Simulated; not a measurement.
Input:

Input:
```yaml
crystal:
  lattice:
    - [1.72394, -5.24198, 0.0]
    - [1.72394, 5.24198, 0.0]
    - [0.0, 0.0, 4.32673]
  atoms:
    - { symbol: Te, position: [0.639, 0.361, 0.25] }
    - { symbol: Pt, position: [0.918, 0.082, 0.25] }
    - { symbol: Te, position: [0.361, 0.639, 0.75] }
    - { symbol: Pt, position: [0.082, 0.918, 0.75] }
kpoints:
  mp_grid: { grid: [7, 7, 6] }
basis: { xc_grid: 2 }
hamiltonian:
  xc: pbesol
  pseudopotentials: { paw: { folder: ./paw }, kind: paw }
scf:
  occupations: { method: gaussian, width: 0.05 }
relax:
  f_tol: 0.02
  max_steps: 150
  cell: {}
output: { eigenvalues: true }
```

Output (shortened):

```
Pseudopotential: Te, paw, valence charge 16
Pseudopotential: Pt, paw, valence charge 18
Functional definition: PBEsol
Crystal: 4 atoms, lattice volume = 78.200 Å³
Basis set: ecut = 420 eV, 1543 PW (Γ), exchange–correlation on 80×80×60 points (8 copies of the dense FFT grid, shifted against one another)
Bands: 41, of which v1, the nominal top of the filled ones, is band 34 counted from 1 (33 counted from 0)
Symmetry: 8 space group operations
Space group: Cmcm (ITA 63), of the structure as read, at distance tolerance 4.3e-5 Å
k-points: 64 of 294
SCF 1 converged in 8 iterations: F = -38574.116946 eV  dr2 = 1.15e-8
relax step   1: F+E_penalty+E_count = -38574.11694560 eV  Δ(F+E_penalty+E_count) = +0.000e0 eV  max|allowed force component| = 9.188e-1 eV/Å  Δτ_max = 0.0000 Å  P = +4.325 GPa  Ω = 78.200 Å³  (8 SCF iters, dr2 threshold 1.00e-7 eV, accepted)
Crystal: 4 atoms, lattice volume = 82.280 Å³
Basis set: ecut = 420 eV, 1613 PW (Γ), exchange–correlation on 80×80×60 points (8 copies of the dense FFT grid, shifted against one another)
SCF 2 converged in 6 iterations: F = -38574.346667 eV  dr2 = 3.68e-7
relax step   2: F+E_penalty+E_count = -38574.34666681 eV  Δ(F+E_penalty+E_count) = -2.297e-1 eV  max|allowed force component| = 2.933e-1 eV/Å  Δτ_max = 0.1126 Å  P = -4.154 GPa  Ω = 82.280 Å³  energy of the carried Pulay correction = -1.497e-3 eV  (6 SCF …
Crystal: 4 atoms, lattice volume = 81.371 Å³
Basis set: ecut = 420 eV, 1611 PW (Γ), exchange–correlation on 80×80×60 points (8 copies of the dense FFT grid, shifted against one another)
SCF 3 converged in 6 iterations: F = -38574.476443 eV  dr2 = 2.67e-7
relax step   3: F+E_penalty+E_count = -38574.47644251 eV  Δ(F+E_penalty+E_count) = -1.298e-1 eV  max|allowed force component| = 2.744e-1 eV/Å  Δτ_max = 0.1079 Å  P = -1.914 GPa  Ω = 81.371 Å³  energy of the carried Pulay correction = -1.170e-3 eV  (6 SCF …
Crystal: 4 atoms, lattice volume = 80.269 Å³
Basis set: ecut = 420 eV, 1591 PW (Γ), exchange–correlation on 80×80×60 points (8 copies of the dense FFT grid, shifted against one another)
SCF 4 converged in 6 iterations: F = -38574.526565 eV  dr2 = 7.10e-9
relax step   4: F+E_penalty+E_count = -38574.52656499 eV  Δ(F+E_penalty+E_count) = -5.012e-2 eV  max|allowed force component| = 2.708e-1 eV/Å  Δτ_max = 0.0400 Å  P = +0.520 GPa  Ω = 80.269 Å³  energy of the carried Pulay correction = -7.690e-4 eV  (6 SCF …
Crystal: 4 atoms, lattice volume = 80.608 Å³
Basis set: ecut = 420 eV, 1603 PW (Γ), exchange–correlation on 80×80×60 points (8 copies of the dense FFT grid, shifted against one another)
SCF 5 converged in 6 iterations: F = -38574.559283 eV  dr2 = 1.47e-8
relax step   5: F+E_penalty+E_count = -38574.55928346 eV  Δ(F+E_penalty+E_count) = -3.272e-2 eV  max|allowed force component| = 1.334e-1 eV/Å  Δτ_max = 0.0172 Å  P = -0.040 GPa  Ω = 80.608 Å³  energy of the carried Pulay correction = -8.929e-4 eV  (6 SCF …
Crystal: 4 atoms, lattice volume = 80.518 Å³
SCF 6 converged in 6 iterations: F = -38574.563114 eV  dr2 = 1.45e-8
relax step   6: F+E_penalty+E_count = -38574.56311421 eV  Δ(F+E_penalty+E_count) = -3.831e-3 eV  max|allowed force component| = 3.421e-2 eV/Å  Δτ_max = 0.0184 Å  P = +0.041 GPa  Ω = 80.518 Å³  energy of the carried Pulay correction = -8.601e-4 eV  (6 SCF …
Crystal: 4 atoms, lattice volume = 80.674 Å³
Basis set: ecut = 420 eV, 1595 PW (Γ), exchange–correlation on 80×80×60 points (8 copies of the dense FFT grid, shifted against one another)
SCF 7 converged in 6 iterations: F = -38574.563935 eV  dr2 = 2.25e-9
relax step   7: F+E_penalty+E_count = -38574.56393477 eV  Δ(F+E_penalty+E_count) = -8.206e-4 eV  max|allowed force component| = 1.699e-2 eV/Å  Δτ_max = 0.0036 Å  P = -0.338 GPa  Ω = 80.674 Å³  energy of the carried Pulay correction = -9.171e-4 eV  (6 SCF …
Crystal: 4 atoms, lattice volume = 80.256 Å³
Basis set: ecut = 420 eV, 1587 PW (Γ), exchange–correlation on 80×80×60 points (8 copies of the dense FFT grid, shifted against one another)
SCF 8 converged in 6 iterations: F = -38574.563935 eV  dr2 = 9.66e-10
relax step   8: F+E_penalty+E_count = -38574.56393487 eV  Δ(F+E_penalty+E_count) = -1.037e-7 eV  max|allowed force component| = 4.390e-2 eV/Å  Δτ_max = 0.0073 Å  P = +0.345 GPa  Ω = 80.256 Å³  energy of the carried Pulay correction = -7.642e-4 eV  (6 SCF …
Crystal: 4 atoms, lattice volume = 80.508 Å³
SCF 9 converged in 7 iterations: F = -38574.564334 eV  dr2 = 2.83e-11
relax step   9: F+E_penalty+E_count = -38574.56433432 eV  Δ(F+E_penalty+E_count) = -3.996e-4 eV  max|allowed force component| = 1.655e-3 eV/Å  Δτ_max = 0.0025 Å  P = -0.052 GPa  Ω = 80.508 Å³  energy of the carried Pulay correction = -8.564e-4 eV  (7 SCF iters, accepted)
Crystal: 4 atoms, lattice volume = 80.482 Å³
SCF 10 converged in 6 iterations: F = -38574.564357 eV  dr2 = 1.62e-11
relax step  10: F+E_penalty+E_count = -38574.56435686 eV  Δ(F+E_penalty+E_count) = -2.254e-5 eV  max|allowed force component| = 8.321e-4 eV/Å  Δτ_max = 0.0006 Å  P = -0.009 GPa  Ω = 80.482 Å³  energy of the carried Pulay correction = -8.468e-4 eV  (6 SCF …
Crystal: 4 atoms, lattice volume = 80.482 Å³
Basis set: ecut = 420 eV, 1595 PW (Γ), exchange–correlation on 80×80×54 points (8 copies of the dense FFT grid, shifted against one another)
SCF 11 converged in 6 iterations: F = -38574.569702 eV  dr2 = 2.61e-11
relax step  11: F+E_penalty+E_count = -38574.56970198 eV  Δ(F+E_penalty+E_count) = -5.345e-3 eV  max|allowed force component| = 1.236e-3 eV/Å  Δτ_max = 0.0000 Å  P = +0.125 GPa  Ω = 80.482 Å³  stress off target by 3.96e-1 GPa  SCF on the basis re-selected at …
Crystal: 4 atoms, lattice volume = 80.551 Å³
SCF 12 converged in 6 iterations: F = -38574.570387 eV  dr2 = 5.44e-10
relax step  12: F+E_penalty+E_count = -38574.57038667 eV  Δ(F+E_penalty+E_count) = -6.847e-4 eV  max|allowed force component| = 1.124e-3 eV/Å  Δτ_max = 0.0024 Å  P = +0.047 GPa  Ω = 80.551 Å³  energy of the carried Pulay correction = -2.165e-5 eV  (6 SCF …
Crystal: 4 atoms, lattice volume = 80.584 Å³
Basis set: ecut = 420 eV, 1591 PW (Γ), exchange–correlation on 80×80×54 points (8 copies of the dense FFT grid, shifted against one another)
SCF 13 converged in 6 iterations: F = -38574.570456 eV  dr2 = 7.82e-11
relax step  13: F+E_penalty+E_count = -38574.57045561 eV  Δ(F+E_penalty+E_count) = -6.894e-5 eV  max|allowed force component| = 4.982e-4 eV/Å  Δτ_max = 0.0009 Å  P = +0.007 GPa  Ω = 80.584 Å³  energy of the carried Pulay correction = -3.199e-5 eV  (6 SCF …
Crystal: 4 atoms, lattice volume = 80.584 Å³
SCF 14 converged in 8 iterations: F = -38574.570474 eV  dr2 = 1.37e-15
relax step  14: F+E_penalty+E_count = -38574.57047357 eV  Δ(F+E_penalty+E_count) = -1.797e-5 eV  max|allowed force component| = 4.955e-4 eV/Å  Δτ_max = 0.0000 Å  P = +0.007 GPa  Ω = 80.584 Å³  stress off target by 2.50e-2 GPa  SCF on the basis re-selected at …
SCF converged after 8 iterations
Stability not checked: this state was not tested for a lower state beside it, because too few of the mixer's solves of this state at the end of the SCF gave a …
Free energy (F): -38574.570474 eV
Harris-Foulkes:  -38574.570474 eV  (|F-HF|=1.46e-11)
Internal energy: -38574.568886 eV  (E = F + TS)
E sigma→0 (E₀):  -38574.569680 eV
Entropy (-TS):   -0.001587 eV (-0.397 meV/atom)
Fermi energy:    17.225615 eV
--- Per-component energies (eV) ---
  E_band       = -763.206898
  E_kinetic    = 1545.912112
  E_local      = -6009.527444  (includes V_loc(G=0)·N_el)
  E_nonlocal   = 548.690428
  E_hartree    = 2664.192638
  E_xc         = -708.688338
  E_vxc        = -750.221544  (∫ρ·V_xc dr)
  E_paw        = -27875.703396  (= ΣΔE_a)
  E_vpaw       = -1426.448122  (= ΣTr[D̂ρ^β])
  E_aug_tail   = 0.002395  (compensation charges beyond the density's cutoff)
  E_ewald      = -8740.770966
  E_core_change = 1.323685  (= ΣΔE_core)
  E_smearing   = -0.001587  (= −TS)
  E_closure    = 0.000000  (closes the sum)
  Σ components = -38574.570474   (vs F -38574.570474, Δ=0.00e0)
--- Forces (eV/Å), atoms counted from 1 ---
  atom   1  Te     0.00000000    -0.00049547     0.00000000
  atom   2  Pt     0.00000000     0.00015514     0.00000000
  atom   3  Te     0.00000000     0.00049547     0.00000000
  atom   4  Pt     0.00000000    -0.00015514     0.00000000
  max |Σ_I F_I| component: 2.78e-17 eV/Å
--- Stress (GPa, compression-positive) ---
        0.025033       0.000000       0.000000
        0.000000      -0.009694       0.000000
        0.000000       0.000000       0.005308
  P = ⅓ Tr σ = 0.0069 GPa (0.069 kbar)
--- Band table (eV; the first three rows and the last of 64) ---
  k-point 0: bands = ["-81.2808", "-81.2748", "-35.4973", "-35.4488", "-35.4159", "-35.3997", "-35.3858", "-35.3850", "-20.5850", "-20.5844", "-20.5804", "-20.5739", "-20.5709", "-20.5647", "-20.5636", "-20.5573", "-20.5568", "-20.5537", "2.7994", "5.4634", …
  k-point 1: bands = ["-81.2804", "-81.2752", "-35.4960", "-35.4579", "-35.4090", "-35.3989", "-35.3868", "-35.3862", "-20.5851", "-20.5843", "-20.5804", "-20.5726", "-20.5725", "-20.5627", "-20.5616", "-20.5566", "-20.5562", "-20.5548", "3.0537", "5.5210", …
  k-point 2: bands = ["-81.2793", "-81.2763", "-35.4920", "-35.4728", "-35.3993", "-35.3964", "-35.3894", "-35.3890", "-20.5850", "-20.5842", "-20.5798", "-20.5754", "-20.5691", "-20.5597", "-20.5592", "-20.5571", "-20.5558", "-20.5535", "3.7662", "5.4246", …
  k-point 63: bands = ["-81.2778", "-81.2778", "-35.4855", "-35.4855", "-35.3929", "-35.3929", "-35.3921", "-35.3921", "-20.5841", "-20.5841", "-20.5774", "-20.5774", "-20.5651", "-20.5651", "-20.5573", "-20.5573", "-20.5532", "-20.5532", "5.0196", "5.0196", …
--- Relaxed structure (12 steps of the walk, 11 accepted, 2 SCFs on fresh bases) ---
  F+E_penalty+E_count = -38574.57047357 eV   max|allowed force component| = 4.955e-4 eV/Å   (the final SCF, on the basis selected at the relaxed cell)
  cell:  # Å, volume = 80.5835 Å³
    - [1.9690776297333639, -5.275739109612504, 0.0]
    - [1.9690776297333639, 5.275739109612504, 0.0]
    - [0.0, 0.0, 3.8785553168580553]
  atoms:
    - { symbol: Te, position: [0.6439852733588418, 0.35601472664115824, 0.25] }
    - { symbol: Pt, position: [0.8984601946522206, 0.10153980534777945, 0.25] }
    - { symbol: Te, position: [0.35601472664115824, 0.6439852733588418, 0.75] }
    - { symbol: Pt, position: [0.10153980534777945, 0.8984601946522206, 0.75] }
```

Cost: roughly 4 core-minutes on shared cores.

The start of the workflow was typed in or built on a structure type; neither database checked (COD, Materials Project) lists it. COD files the formula under space group No. 166, 194. Whether it is the stable phase at ambient conditions was not checked. The PBEsol relaxation kept the symmetry of its start; its stability against distortions is not shown here. No spin polarisation was allowed. Spin–orbit coupling is left out wherever it is not named.

Potentials: the earlier of the program's two PAW sets. The files were generated under PBE; for other functionals the program regenerates the frozen cores, and for LDA and PBEsol the local potential too.

The program is a plane-wave DFT code.
